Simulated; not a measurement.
Relaxed AlOs (CsCl type):

```
CELL_PARAMETERS angstrom
      5.94593     0.00000     0.00000
      2.97296     2.97296     0.00000
      2.97296     0.00000     2.97296
ATOMIC_POSITIONS crystal
  Al 0.00000 0.00000 0.00000
  Al 0.50000 0.00000 0.00000
  Os 0.75000 0.50000 0.50000
  Os 0.25000 0.50000 0.50000
```

A phonon eigenvector at R = (0.5, 0.5, 0.5) is frozen into this cell: atom i moves by Q times the vector below, so Q is the largest atomic displacement, in Å. The cell is held. It is one choice among 3 degenerate patterns. (q is in reciprocal vectors of the primitive cell; the cell shown is doubled to hold the pattern.)

```
atom      x      y       z
----  -----  -----  ------
Al1   0.000  0.000   1.000
Al2   0.000  0.000  -1.000
```

Atoms not listed stay in place.

Method: LDA (plane waves to 420 eV, PAW, scalar-relativistic). k mesh 16×16×16 (Γ-centred), Fermi-Dirac smearing 0.05 eV. E stands for the smeared free energy. With partly filled bands, energies and forces of such displacements shift with the k mesh and the smearing. AlOs is run without spin polarisation. AlOs was relaxed with its symmetry unable to fall. Spin-orbit coupling is left out, though Os is heavy. This structure of AlOs comes from the Materials Project and wasn't matched to a measured cell, so whether it has been observed is unchecked. ΔE is measured from the undisplaced structure. The last digit holds for this mesh only.

```tsv
Q (Å)	ΔE (meV/cell)
-0.1000	134.1
-0.0833	92.7
-0.0667	59.2
-0.0500	withheld
-0.0333	14.7
-0.0167	3.7
0.0000	0.0
0.0167	3.7
0.0333	14.7
0.0500	withheld
0.0667	59.2
0.0833	92.7
0.1000	134.1
```

### Question
Fit an even polynomial form (powers 2, 4) to the given rows and predict ΔE at Q = 0.0500.

### Answer
Least squares on the 11 given rows: ΔE = (13230)·Q² + (17810)·Q⁴, in meV/cell with Q in Å; root-mean-square residual 0.02 meV/cell. At 0.0500 the fit gives 33.2 meV/cell; the calculation gives 33.2 meV/cell, the same to the digits shown. The quadratic term alone would give 33.1 meV/cell.

(For displaced atoms, the force is minus the slope of the energy, and its curvature is a force constant, which sets phonon frequencies.)
